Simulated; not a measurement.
An input:

Input:
```yaml
crystal:
  lattice:
    - [3.5070915915, 0.0, 0.0]
    - [-1.7535457957, 3.0372304116, 0.0]
    - [0.0, 0.0, 5.458640433]
  atoms:
    - { symbol: Lu, position: [0.3333333333, 0.6666666667, 0.75] }
    - { symbol: Lu, position: [0.6666666667, 0.3333333333, 0.25] }
kpoints:
  mp_grid: { grid: [13, 13, 8] }
  band_path:
    path:
      - [[0.0, 0.0, 0.0], [0.5, 0.0, 0.0], [0.3333333333, 0.3333333333, 0.0], [0.0, 0.0, 0.0], [0.0, 0.0, 0.5], [0.5, 0.0, 0.5], [0.3333333333, 0.3333333333, 0.5], [0.0, 0.0, 0.5]]  # Γ-M-K-Γ-A-L-H-A
      - [[0.5, 0.0, 0.5], [0.5, 0.0, 0.0]]  # L-M
      - [[0.3333333333, 0.3333333333, 0.5], [0.3333333333, 0.3333333333, 0.0]]  # H-K
    npoints: 12
basis: { xc_grid: 2 }
hamiltonian:
  xc: pbe
  pseudopotentials: { kind: paw }
scf:
  n_extra_bands: 8
  convergence: { dr2_threshold: 0.0000000001 }
  occupations: { method: gaussian, width: 0.1 }
checkpoint: { write: metal.run }
output:
  forces: true
  stress: true
  eigenvalues: true
  cutoff_correction: 700 eV
  dos:
    e_range: [-15.0, 12.0]
    de: 0.05
    nscf_kmesh: { grid: [20, 20, 12] }
    projected: { site_lists: { cell: [Lu] } }
```

Q: How many symmetry operations and irreducible k-points will the run report?

A: 24 operations, 105 of 1352 k-points.

Q: With a cutoff of 420 eV, how many plane waves at Γ?

A: 1105.

It took roughly 38 core-seconds on shared server cores.

Space group P6_3/mmc (hcp (Mg type)). The PBE relaxation kept the symmetry of its start. Scalar-relativistic: spin–orbit coupling is off unless named, which matters more the heavier the elements.

Potentials: the later of the program's two PAW sets.

The program is a plane-wave DFT code.
